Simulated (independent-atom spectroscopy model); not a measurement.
Calculated: specular X-ray reflectivity by Parratt recursion with Névot-Croce roughness and Henke factors; no beam divergence or background; θ is the grazing angle of incidence, not 2θ. Photon energy 8047.8 eV (λ = 1.5406 Å).

Q: A film of CdTe lies on Si (density 2.33 g/cm³, roughness 0.31 nm). What thickness, density and surface roughness give this curve?

(θ (°), log₁₀ R): (0.100, -0.03), (0.150, -0.05), (0.200, -0.08), (0.250, -0.15), (0.300, -0.29), (0.350, -0.61), (0.400, -1.31), (0.450, -1.93), (0.500, -1.67), (0.550, -1.71), (0.600, -2.03), (0.650, -2.65), (0.700, -2.88), (0.750, -2.54), (0.800, -2.47), (0.850, -2.64), (0.900, -3.07), (0.950, -3.62), (1.000, -3.33), (1.050, -3.08), (1.100, -3.08), (1.150, -3.30), (1.200, -3.79), (1.250, -4.13), (1.300, -3.73), (1.350, -3.53), (1.400, -3.57), (1.450, -3.83), (1.500, -4.34), (1.550, -4.48), (1.600, -4.08), (1.650, -3.92), (1.700, -3.98), (1.750, -4.27), (1.800, -4.79), (1.850, -4.78), (1.900, -4.41), (1.950, -4.27), (2.000, -4.36), (2.050, -4.66)

A: The curve was made with thickness 14.8 nm, density 5.69 g/cm³ and roughness 0.26 nm. In a fit the fringe spacing fixes the thickness, the fringe contrast, and the critical angle where the film's is the higher one, the density, and the decay at high angle the roughness. Three successive clear minima on this grid, from 1.25° to 1.8°, give λ/(2Δsin θ) ≈ 16 nm without a refraction correction.
